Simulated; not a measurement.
A run. Input:

Input:
```yaml
crystal:
  lattice:
    - [3.5843554823, 0.0, 0.0]
    - [-1.7921777412, 3.1041429039, 0.0]
    - [0.0, 0.0, 11.5608679255]
  atoms:
    - { symbol: La, position: [0.0, 0.0, 0.0] }
    - { symbol: La, position: [0.0, 0.0, 0.5] }
    - { symbol: La, position: [0.3333333333, 0.6666666667, 0.25] }
    - { symbol: La, position: [0.6666666667, 0.3333333333, 0.75] }
kpoints:
  mp_grid: { grid: [13, 13, 4] }
  band_path:
    path:
      - [[0.0, 0.0, 0.0], [0.5, 0.0, 0.0], [0.3333333333, 0.3333333333, 0.0], [0.0, 0.0, 0.0], [0.0, 0.0, 0.5], [0.5, 0.0, 0.5], [0.3333333333, 0.3333333333, 0.5], [0.0, 0.0, 0.5]]  # Γ-M-K-Γ-A-L-H-A
      - [[0.5, 0.0, 0.5], [0.5, 0.0, 0.0]]  # L-M
      - [[0.3333333333, 0.3333333333, 0.5], [0.3333333333, 0.3333333333, 0.0]]  # H-K
    npoints: 12
basis: { xc_grid: 2 }
hamiltonian:
  xc: lda
  pseudopotentials: { paw: { folder: ./paw }, kind: paw }
scf:
  n_extra_bands: 8
  convergence: { dr2_threshold: 0.0000000001 }
  occupations: { method: gaussian, width: 0.1 }
checkpoint: { write: metal.run }
output:
  forces: true
  stress: true
  eigenvalues: true
  cutoff_correction: 700 eV
  dos:
    e_range: [-15.0, 12.0]
    de: 0.05
    nscf_kmesh: { grid: [20, 20, 6] }
    projected: { site_lists: { cell: [La] } }
```

Output (shortened):

```
La: projections on atomic orbitals take those of the free atom [Kr 4d10] 4f0 5s2 5p6 5d1 6s2, of charge +0.00 (hamiltonian.pseudopotentials.projection_atoms) …
Pseudopotential: La, paw, valence charge 11
Functional definition: SPW92
Crystal: 4 atoms, lattice volume = 128.630 Å³
Basis set: ecut = 420 eV, 2469 PW (Γ), exchange–correlation on 48×48×160 points (8 copies of the dense FFT grid, shifted against one another)
Bands: 30, of which v1, the nominal top of the filled ones, is band 22 counted from 1 (21 counted from 0)
Symmetry: 24 space group operations
Space group: P63/mmc (ITA 194), of the structure as read, at distance tolerance 5.0e-5 Å
k-points: 63 of 676
SCF iter   1: F=—  HF=-24305.629595 eV  |F-HF|=—  |Δ(HF+E_count)|=         —  Δρ=2.30e-2  dr2=7.87e-1  ethr=3.10e-3  ⟨swp⟩=6.3  Hψ=9991  notcnv=0
preconditioner: auto → Kerker (q_TF=auto, 2.282 Å⁻¹)
SCF iter   2: F=—  HF=-24305.398528 eV  |F-HF|=—  |Δ(HF+E_count)|=   2.31e-1  Δρ=1.25e-2  dr2=2.45e-1  ethr=1.79e-3  ⟨swp⟩=3.8  Hψ=3186  notcnv=0  defer=123
SCF iter   3: F=—  HF=-24305.283664 eV  |F-HF|=—  |Δ(HF+E_count)|=   1.15e-1  Δρ=1.77e-3  dr2=2.90e-3  ethr=5.58e-4  ⟨swp⟩=5.4  Hψ=4752  notcnv=0  defer=124
SCF iter   4: F=—  HF=-24305.284977 eV  |F-HF|=—  |Δ(HF+E_count)|=   1.31e-3  Δρ=1.00e-3  dr2=1.67e-3  ethr=6.60e-6  ⟨swp⟩=3.0  Hψ=3927  notcnv=0  defer=126
SCF iter   5: F=—  HF=-24305.284400 eV  |F-HF|=—  |Δ(HF+E_count)|=   5.78e-4  Δρ=2.97e-4  dr2=1.59e-4  ethr=3.81e-6  ⟨swp⟩=3.0  Hψ=3438  notcnv=0  defer=125
SCF iter   6: F=—  HF=-24305.284345 eV  |F-HF|=—  |Δ(HF+E_count)|=   5.45e-5  Δρ=2.72e-5  dr2=1.51e-6  ethr=3.61e-7  ⟨swp⟩=2.0  Hψ=2934  notcnv=0  defer=125
SCF iter   7: F=—  HF=-24305.284345 eV  |F-HF|=—  |Δ(HF+E_count)|=   6.40e-7  Δρ=4.75e-6  dr2=8.03e-8  ethr=3.42e-9  ⟨swp⟩=2.1  Hψ=3329  notcnv=0  defer=124
SCF iter   8: F=—  HF=-24305.284345 eV  |F-HF|=—  |Δ(HF+E_count)|=   2.05e-8  Δρ=9.95e-7  dr2=1.18e-9  ethr=1.82e-10  ⟨swp⟩=3.0  Hψ=3161  notcnv=0  defer=124
SCF iter   9: F=-24305.284345 eV  HF=-24305.284345 eV  |F-HF|=7.28e-12  |Δ(HF+E_count)|=  4.37e-11  Δρ=1.56e-7  dr2=4.24e-11  ethr=1.00e-12  ⟨swp⟩=20.2  Hψ=13780  notcnv=0
SCF 1 converged in 9 iterations: F = -24305.284345 eV  dr2 = 4.24e-11
NSCF: frozen V_eff on 111 k-points
NSCF: frozen V_eff on 176 k-points
SCF converged after 9 iterations
Free energy (F): -24305.284345 eV
Harris-Foulkes:  -24305.284345 eV  (|F-HF|=7.28e-12)
Internal energy: -24305.255661 eV  (E = F + TS)
E sigma→0 (E₀):  -24305.270003 eV
Entropy (-TS):   -0.028684 eV (-7.171 meV/atom)
Estimated correction to a cutoff of 700 eV: -0.001040 eV
Fermi energy:    12.702560 eV
--- Per-component energies (eV) ---
  E_band       = -102.768026
  E_kinetic    = 756.565507
  E_local      = -1096.121233  (includes V_loc(G=0)·N_el)
  E_nonlocal   = 363.447641
  E_hartree    = 381.052931
  E_xc         = -571.670410
  E_vxc        = -584.972123  (∫ρ·V_xc dr)
  E_paw        = -20974.918028  (= ΣΔE_a)
  E_vpaw       = -303.793715  (= ΣTr[D̂ρ^β])
  E_aug_tail   = -0.000003  (compensation charges beyond the density's cutoff)
  E_ewald      = -3164.899371
  E_core_change = 1.287305  (= ΣΔE_core)
  E_smearing   = -0.028684  (= −TS)
  E_closure    =  0.000000  (closes the sum)
  Σ components = -24305.284345   (vs F -24305.284345, Δ=0.00e0)
  [band-id]    e_kinetic+e_local+e_nonlocal+2·e_hartree+e_vxc+e_vpaw+e_augmentation_tail = -102.768063   (vs E_band -102.768026, Δ=-3.77e-5)
--- Forces (eV/Å), atoms counted from 1 ---
  atom   1  La     0.00000000     0.00000000     0.00000000
  atom   2  La     0.00000000     0.00000000     0.00000000
  atom   3  La     0.00000000     0.00000000     0.00000000
  atom   4  La     0.00000000     0.00000000     0.00000000
  max |Σ_I F_I| component: 6.94e-18 eV/Å
--- Stress (GPa, compression-positive) ---
        0.002810       0.000000       0.000000
        0.000000       0.002810       0.000000
        0.000000       0.000000       0.001489
  P = ⅓ Tr σ = 0.0024 GPa (0.024 kbar)
--- Band table (eV; the first three rows and the last of 63) ---
  k-point 0: bands = ["-20.0970", "-19.9286", "-19.9182", "-19.7401", "-4.7368", "-3.7641", "-3.7534", "-2.9177", "-2.9177", "-2.7830", "-2.7830", "-2.7758", "-2.7758", "-2.6357", "-2.6357", "-2.6047", "9.5869", "10.7282", "10.9381", "10.9607", "13.2896", …
  k-point 1: bands = ["-20.0841", "-19.9911", "-19.8543", "-19.7544", "-4.6667", "-4.1488", "-3.3437", "-2.9074", "-2.9074", "-2.8331", "-2.8331", "-2.7250", "-2.7250", "-2.7015", "-2.6468", "-2.6468", "9.7361", "10.6277", "10.7671", "10.9769", "13.2192", …
  k-point 2: bands = ["-20.0471", "-20.0471", "-19.7948", "-19.7948", "-4.4634", "-4.4634", "-2.9678", "-2.9678", "-2.8778", "-2.8778", "-2.8778", "-2.8778", "-2.6783", "-2.6783", "-2.6783", "-2.6783", "10.1353", "10.1353", "10.8692", "10.8692", "13.3884", …
  k-point 62: bands = ["-19.6906", "-19.6906", "-19.6635", "-19.6635", "-4.2851", "-4.2851", "-4.1885", "-4.1885", "-3.8784", "-3.8784", "-3.7485", "-3.7485", "-3.2105", "-3.2105", "-3.0884", "-3.0884", "11.2772", "11.2772", "12.2437", "12.2437", "12.6888", …
```

Cost: about 60 core-seconds (a rough figure) on shared cores.

Space group P6_3/mmc (dhcp (α-La type)). The cell was relaxed with LDA under the symmetry of its start. Spin–orbit coupling is left out wherever it is not named.

Potentials: the earlier of the program's two PAW sets. The files were generated under PBE; for other functionals the program regenerates the frozen cores, and for LDA and PBEsol the local potential too.

The program is a plane-wave DFT code.
